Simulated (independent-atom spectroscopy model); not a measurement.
# Data sheet for Zr₂Al from an independent-atom model

Density 5.635 g/cm³ (from a DFT-relaxed cell); formula mass 209 g/mol; mass fractions Zr 87.1 %, Al 12.9 %.

**Core-loss edges.** Calculated core-loss signals from Born partial cross sections, each subshell integrated from its own tabulated edge; fine structure, white lines and giant resonances are missing. Listed are K, p, d and f edges from 35 to 3200 eV; where a pair is split by more than 0.35 of the window only the lower edge is given, and overlap of windows is ignored.

Conditions: 300 keV beam, collection semi-angle 10 mrad, window 100 eV.

```
edge (eV)  assignment  relative intensity  cross section (b)
       72     Al L2,3               100.0             107000
      179     Zr M4,5                63.1              33600
      330     Zr M2,3                 6.5               3490
     1559        Al K               0.094                100
     2223       Zr L3                0.15               80.5
```

**Electron mean free paths.** Computed with TPP-2M (inelastic) and free-atom Dirac partial waves (elastic, transport); the effective attenuation length for overlayers is L = λ(1 − 0.738 ω) with albedo ω = λ/(λ + λ_tr). The TPP-2M gap parameter is set to 0, which shortens the paths if the solid is an insulator. Both formulas are extrapolated above 2 keV.

TPP-2M valence count per formula unit: 11; free-electron plasmon energy 15.7 eV.

```tsv
energy (eV)	inelastic λ (nm)	elastic (nm)	transport (nm)	albedo	attenuation length (nm)
100	0.537	0.220	0.859	0.385	0.385
500	1.33	0.582	2.75	0.326	1.01
1000	2.22	0.865	6.01	0.269	1.78
1390	2.86	1.05	9.15	0.238	2.36
1400	2.87	1.06	9.23	0.237	2.37
2000	3.81	1.32	14.9	0.204	3.23
3000	5.28	1.71	26.3	0.167	4.63
3980	6.66	2.07	39.9	0.143	5.96
```

**Photoelectron survey.** Simulated survey. Each area is atoms × Dirac-Hartree-Slater cross section × dipole angular factor (unpolarised light) × TPP-2M mean free path, with flat transmission and tabulated elemental binding energies, so there are no chemical shifts. The TPP-2M gap parameter is set to 0, which shortens the paths if the solid is an insulator. Listed are full shells bound by more than 14 eV, with kinetic energy above 150 eV and area above 1 % of the strongest (a doublet is listed only if both partners pass the cuts on binding and kinetic energy, and then whole if its stronger partner passes 1 %); Auger lines and the 2s levels of N, O and F are left out, and shallow levels are bands in real solids.

Conditions: photon energy 1486.7 eV, 60° between source and analyser.

```
binding energy (eV)  assignment  relative intensity
               27.1    Zr 4p3/2                16.0
               28.5    Zr 4p1/2                 8.3
               50.6       Zr 4s                 8.6
               72.6       Al 2p                 5.8
              117.8       Al 2s                 8.5
              178.8    Zr 3d5/2                85.4
              181.1    Zr 3d3/2                58.8
              329.8    Zr 3p3/2               100.0
              343.5    Zr 3p1/2                50.8
              430.3       Zr 3s                39.5
```

**X-ray optical constants.** Computed refractive index n = 1 − δ + iβ (Henke tables, independent atoms, no near-edge structure). The attenuation length counts photoabsorption alone, and no critical angle is given where β exceeds 0.3 δ.

| hν (eV) | δ | β | attenuation length (μm) | critical angle (°) |
| --- | --- | --- | --- | --- |
| 55.6 | 1.264e-01 | 3.809e-02 | 0.0466 | – |
| 63.7 | 8.484e-02 | 1.477e-02 | 0.105 | 23.6 |
| 392.4 | 3.431e-03 | 3.314e-03 | 0.0759 | – |
| 1050 | 7.971e-04 | 1.895e-04 | 0.496 | 2.29 |
| 1253.6 | 5.569e-04 | 1.031e-04 | 0.763 | 1.91 |
| 1740 | 2.765e-04 | 4.514e-05 | 1.26 | 1.35 |
| 2130 | 1.641e-04 | 2.248e-05 | 2.06 | 1.04 |
| 5414.7 | 3.570e-05 | 3.627e-06 | 5.02 | 0.484 |
| 6930.3 | 2.170e-05 | 1.448e-06 | 9.83 | 0.377 |
| 12398.4 | 6.634e-06 | 1.630e-07 | 48.8 | 0.209 |

The total electron density is 1.51 per Å³.
